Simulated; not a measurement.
Li₂O₂:
```yaml
crystal:
  lattice:
    - [3.12275, 0.00000, 0.00000]
    - [-1.56138, 2.70438, 0.00000]
    - [0.00000, 0.00000, 7.56491]
  atoms:
    - { symbol: Li, position: [0.00000, 0.00000, 0.00000] }
    - { symbol: Li, position: [0.00000, 0.00000, 0.50000] }
    - { symbol: Li, position: [0.33333, 0.66667, 0.25000] }
    - { symbol: Li, position: [0.66667, 0.33333, 0.75000] }
    - { symbol: O, position: [0.33333, 0.66667, 0.64933] }
    - { symbol: O, position: [0.66667, 0.33333, 0.35067] }
    - { symbol: O, position: [0.66667, 0.33333, 0.14933] }
    - { symbol: O, position: [0.33333, 0.66667, 0.85067] }
```

Relaxed with PBEsol. Special points in fractions of this cell's reciprocal vectors: Γ (0.000, 0.000, 0.000); M (0.500, 0.000, 0.000); K (0.333, 0.333, 0.000); A (0.000, 0.000, 0.500); L (0.500, 0.000, 0.500); H (0.333, 0.333, 0.500).

Q: List the band energies nearest the valence-band maximum at these points for DFT-PBEsol with PAW potentials.

A: In eV from the valence-band maximum; about four levels below and three above (degenerate sets whole), none deeper than 8.9 eV; points with the same levels are listed once.

```tsv
k	below	above
Γ	-0.28 -0.28 -0.01 -0.01	2.20 4.49 5.98
M	-2.31 -2.21 -1.02 -0.14	3.09 4.09 7.66
K	-1.96 -1.96 -1.63 -1.04	3.68 3.68 9.62
A	-0.14 -0.14 -0.14 -0.14	3.38 3.38 6.50 6.50
L	-1.99 -1.99 -0.56 -0.56	3.37 3.37 8.27 8.27
H	-1.61 -1.61 -1.33 -1.33	3.44 3.44 9.92 9.92
```

Space group P6_3/mmc. The first step of the workflow began from a Materials Project structure, measured or hypothetical; the Crystallography Open Database files this formula in space group No. 194, but the cells were not matched. Whether it is the stable phase at ambient conditions was not checked. The PBEsol relaxation kept the symmetry of its start; its stability against distortions is not shown here.

Potentials: the later of the program's two PAW sets.
